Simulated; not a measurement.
**MoSi2-type ThPb₂**

Computed with an electronic-structure code (plane waves, PAW, 420 eV cutoff): PBE, scalar-relativistic, no spin polarisation, Γ-centred 12×12×12 mesh, 0.05 eV Gaussian smearing. The datasets are the program's generated set soft_2.

```
CELL_PARAMETERS angstrom
-2.02985 2.02985 5.50235
2.02985 -2.02985 5.50235
2.02985 2.02985 -5.50235
ATOMIC_POSITIONS crystal
Th 0.00000 0.00000 0.00000
Pb 0.32069 0.32069 0.00000
Pb 0.67931 0.67931 0.00000
```

The start was a prototype's sites filled with these elements, not a measured cell.

The cell above was scaled in volume, and shape and atoms were relaxed at each volume within its symmetry. Energies are counted from the cell above.

Cell and atoms are those of this level's equilibrium.

| V (Å³/atom) | ΔE (meV/atom) | P from the stress (GPa) |
| --- | --- | --- |
| 28.566 | 19.25 | 3.93 |
| 29.019 | 9.87 | 2.73 |
| 29.624 | 2.36 | 1.29 |
| 30.228 | 0.00 | 0.00 |
| 30.833 | 2.21 | -1.15 |
| 31.438 | 8.56 | -2.18 |
| 32.344 | 24.77 | -3.51 |
| 33.251 | 47.96 | -4.64 |

Do the energies and the pressures agree? Compare −ΔE/ΔV between neighbouring points (1 meV/Å³ = 0.1602 GPa) with the mean of their pressures.

```
interval (Å³/atom)  −ΔE/ΔV (GPa)  mean P (GPa)
    28.57 to 29.02           3.3           3.3
    29.02 to 29.62           2.0           2.0
    29.62 to 30.23           0.6           0.6
    30.23 to 30.83          -0.6          -0.6
    30.83 to 31.44          -1.7          -1.7
    31.44 to 32.34          -2.9          -2.8
    32.34 to 33.25          -4.1          -4.1
```
They differ by 0.02 GPa at most.

What do the two routes give for V0, B0 and B0′?

A third-order Birch–Murnaghan fit of the energies: V0 = 30.23 Å³/atom, B0 = 61 GPa, B0′ = 4.7. A polynomial of P in ln V, with B = −dP/d ln V at P = 0: V0 = 30.23 Å³/atom, B0 = 61 GPa, B0′ = 4.7.

B0·V0 = 60.8 GPa × 30.23 Å³ = 11.47 eV/atom sets the scale: near the minimum ΔE ≈ ½ B0 V0 x², with x = V/V0 − 1, and a pressure of 0.6 GPa squeezes the volume by about 1 %. At the ends of the curve: x = −5.5 % predicts 17.3 meV/atom and the run gives 19.3; x = +10.0 % predicts 57.4 meV/atom and the run gives 48.0. The curve is steeper than the parabola on the compressed side and flatter on the expanded side: the bulk modulus rises with pressure.

Scalar-relativistic only: spin–orbit splittings of the heavy atoms' levels are missing. The run is a metal.

Wall time of the runs with 3 atoms in the input, where recorded: PBE fixed-volume relaxation (7 runs), 41 to 66 s each; PBE single point, 76 s. They ran on 2 threads (processor not recorded). The times give a sense of scale, and aren't a controlled comparison. The program was a development build.
